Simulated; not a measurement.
The current through a thin insulator falls as exp(−2kd), with k the slowest decay constant of states in the gap.

The reference row is sapphire. The Fermi level is put at mid-gap. Of the planes computed for each crystal, the one with the slowest decay is listed. Wanted: the thickness for 6 decades of attenuation, and how many decades a 1.5 nm film gains over the reference.

Methods, by column: plane, in the cell as filed, gap, decay constant k, slowest state: r²SCAN, complex band structure, on cells taken as filed or relaxed beforehand.

No claim is made that these are known or stable phases: SiO2 (P6₃22, hP12); Nb2O5 (C2/m, mS14). Over 15 meV/atom above the lowest phase of their formula at hand: ZrO2 (17 meV/atom, r²SCAN). Cells under pressure at the level used (negative: too large): Nb2O5 (C2/m, mS14) −6 GPa, sapphire −7 GPa. Spin–orbit coupling is left out unless named; it moves the gap of ZrO2, Nb2O5 (C2/m, mS14) by under 0.05 eV.

| crystal | plane, in the cell as filed | gap on the mesh (eV) | k at mid-gap (1/Å) | planes computed | slowest state |
|---|---|---|---|---|---|
| ZrO2 (Pca2₁) | (100) | 4.40 | 0.402 | 3 | at Γ |
| TiO2 (Pbca) | (010) | 2.66 | 0.449 | 1 | off Γ |
| SiO2 (P6₃22, hP12) | (001) | 6.18 | 0.514 | 1 | at Γ |
| Nb2O5 (C2/m, mS14) | (001) | 2.60 | 0.275 | 3 | at Γ |
| sapphire (α-Al2O3), reference | (001) | 6.77 | 0.391 | 3 | at Γ |

Model: decades per nm = 2k × 10 Å/ln 10 = 8.686 k; thickness = 6/(decades per nm); extra decades of a 1.5 nm film = 1.5 × (row − reference).

Work out decades per nm, thickness and decades beyond the reference for TiO2.


decades per nm: 8.686 × 0.449 = 3.900; thickness: 6/3.900 = 1.54 nm; decades beyond the reference: 1.5 × (3.900 − 3.396) = 0.8.

Which order results for decades per nm (highest first)?

The same steps for every row:

| crystal | decades per nm | thickness (nm) | decades beyond the reference |
|---|---|---|---|
| ZrO2 (Pca2₁) | 3.492 | 1.72 | 0.1 |
| TiO2 (Pbca) | 3.900 | 1.54 | 0.8 |
| SiO2 (P6₃22, hP12) | 4.465 | 1.34 | 1.6 |
| Nb2O5 (C2/m, mS14) | 2.389 | 2.51 | −1.5 |
| sapphire (α-Al2O3), reference | 3.396 | 1.77 | 0.0 |

By decades per nm (highest first): SiO2 (P6₃22, hP12) (4.465 ± 0.27), TiO2 (3.900 ± 0.23), ZrO2 (3.492 ± 0.21) ≈ sapphire (3.396 ± 0.20), Nb2O5 (C2/m, mS14) (2.389 ± 0.14). The ± follows from allowances picked for this note (decay constant k 6 %), carried to first order and added in quadrature; ≈ joins neighbours closer than their two ± added in quadrature. On this figure 2 of 4 candidates do clearly better than the reference.

The gaps are the functional's own, as a rule smaller than measured ones, and k shrinks with them; planes not computed could decay more slowly; interface matching and symmetry filtering by the electrodes are not included. Where several phases of a formula are at hand, those over 0.1 eV/atom above the lowest were not drawn (by r²SCAN where it compared them, else by the largest value; a layered or molecular lowest phase counts only with a dispersion term); other phases could lie lower still. Crystals of Pb, Bi, Tl or Hg, those whose gap spin–orbit coupling moves by over 0.3 eV, and those of Te, I or Sb with no such test at hand were not drawn. Rows were sampled with a lean to familiar crystals, related or not, whatever their agreement with measurement; tables with many equal figures were not kept. Limits of the draw: gap over 1 eV, no layered crystals, primitive or conventional cells alone; no unfamiliar magnets, and cubic perovskites only if shown or known to be stable. As a rule kept out of such tables: 4f compounds, open-shell compounds run without a Hubbard term, cells found unstable in the tests at hand, cells close to a higher symmetry, and runs set to a pressure or over 12 % in volume from the crystal's fullest run.
